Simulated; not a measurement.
An input:

Input:
```yaml
crystal:
  lattice:
    - [3.1842003608, 0.0, 0.0]
    - [-1.5921001804, 2.7575984032, 0.0]
    - [0.0, 0.0, 13.2254740234]
  atoms:
    - { symbol: Si, position: [0.3333333333, 0.6666666667, 0.75] }
    - { symbol: Si, position: [0.6666666667, 0.3333333333, 0.25] }
    - { symbol: Hf, position: [0.3333333333, 0.6666666667, 0.0957297555] }
    - { symbol: Hf, position: [0.6666666667, 0.3333333333, 0.5957297555] }
    - { symbol: Hf, position: [0.6666666667, 0.3333333333, 0.9042702445] }
    - { symbol: Hf, position: [0.3333333333, 0.6666666667, 0.4042702445] }
    - { symbol: N, position: [0.0, 0.0, 0.0] }
    - { symbol: N, position: [0.0, 0.0, 0.5] }
kpoints:
  mp_grid: { grid: [15, 15, 3] }
basis: { xc_grid: 2 }
hamiltonian:
  xc: pbesol
  pseudopotentials: { paw: { folder: ./paw }, kind: paw }
scf:
  occupations: { method: gaussian, width: 0.05 }
relax:
  f_tol: 0.002
  max_steps: 60
  cell: { stress_tol: 0.015 }
output: { eigenvalues: true }
```

Q: How many symmetry operations and irreducible k-points will the run report?

A: 24 operations, 54 of 675 k-points.

Q: With a cutoff of 420 eV, how many plane waves at Γ?

A: 2289.

It took about 2.5 core-minutes (a rough figure) on shared server cores.

Space group P6_3/mmc. The start of the workflow was typed in or built on a structure type; neither database checked (COD, Materials Project) lists it. Its standing as an ambient phase is unchecked. Symmetry was held in the PBEsol relaxation; its stability against distortions is not shown here. The run is not spin-polarised. Scalar-relativistic: spin–orbit coupling is off unless named, which matters more the heavier the elements.

Potentials: the earlier of the program's two PAW sets. The files were generated under PBE; for other functionals the program regenerates the frozen cores, and for LDA and PBEsol the local potential too.

The program is a plane-wave DFT code.
